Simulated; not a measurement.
The pattern below was simulated from one relaxed polymorph of AlIr. All values below come from PBE (plane waves to 420 eV, PAW, scalar-relativistic).

Simulated powder pattern, Fe Kα, λ = 1.93735 Å (kinematic, ideal powder, no thermal factors, no anomalous dispersion; the 22 strongest lines at most, above 1 %, up to 2θ = 90°):

```json
[
 {"2θ (°)": "23.22", "d (Å)": "4.813", "I/Imax (%)": "13"},
 {"2θ (°)": "35.77", "d (Å)": "3.154", "I/Imax (%)": "100"},
 {"2θ (°)": "41.60", "d (Å)": "2.728", "I/Imax (%)": "21"},
 {"2θ (°)": "47.47", "d (Å)": "2.407", "I/Imax (%)": "27"},
 {"2θ (°)": "50.19", "d (Å)": "2.284", "I/Imax (%)": "94"},
 {"2θ (°)": "54.14", "d (Å)": "2.129", "I/Imax (%)": "44"},
 {"2θ (°)": "55.29", "d (Å)": "2.088", "I/Imax (%)": "30"},
 {"2θ (°)": "55.36", "d (Å)": "2.085", "I/Imax (%)": "24"},
 {"2θ (°)": "60.76", "d (Å)": "1.915", "I/Imax (%)": "2.3"},
 {"2θ (°)": "61.43", "d (Å)": "1.896", "I/Imax (%)": "13"},
 {"2θ (°)": "71.50", "d (Å)": "1.658", "I/Imax (%)": "9.9"},
 {"2θ (°)": "74.28", "d (Å)": "1.604", "I/Imax (%)": "5.0"},
 {"2θ (°)": "75.79", "d (Å)": "1.577", "I/Imax (%)": "15"},
 {"2θ (°)": "80.60", "d (Å)": "1.498", "I/Imax (%)": "5.1"},
 {"2θ (°)": "81.07", "d (Å)": "1.491", "I/Imax (%)": "30"},
 {"2θ (°)": "81.13", "d (Å)": "1.490", "I/Imax (%)": "30"},
 {"2θ (°)": "85.85", "d (Å)": "1.422", "I/Imax (%)": "9.7"}
]
```

Task: Which polymorph is it?
A. Pm-3m (No. 221), cP2, CsCl type; a = 3.016 Å, b = 3.016 Å, c = 3.016 Å, α = 90.00°, β = 90.00°, γ = 90.00°
B. Immm (No. 71), oI4; a = 2.919 Å, b = 4.193 Å, c = 5.079 Å, α = 90.00°, β = 90.00°, γ = 90.00°
C. Cmcm (No. 63), oS8; a = 2.845 Å, b = 9.627 Å, c = 4.175 Å, α = β = γ = 90.00°
D. P6₃/mmc (No. 194), hP4; a = 4.099 Å, b = 4.099 Å, c = 4.749 Å, α = 90.00°, β = 90.00°, γ = 120.00°

Result: C, Cmcm (No. 63), oS8; a = 2.845 Å, b = 9.627 Å, c = 4.175 Å, α = β = γ = 90.00°. Strongest lines: 35.77° (021), 50.19° (111), 54.14° (130), 81.07° (132). It lies 0.30 eV/atom above Pm-3m, cP2, CsCl type, the lowest among the structures calculated here.

Each run could gain symmetry but not lose that of its start, so entries can be saddle points. All of these are generated cells (placed on structure types, drawn at random, substituted or restacked) that were not matched to a known phase here.

No spin polarisation in the result.
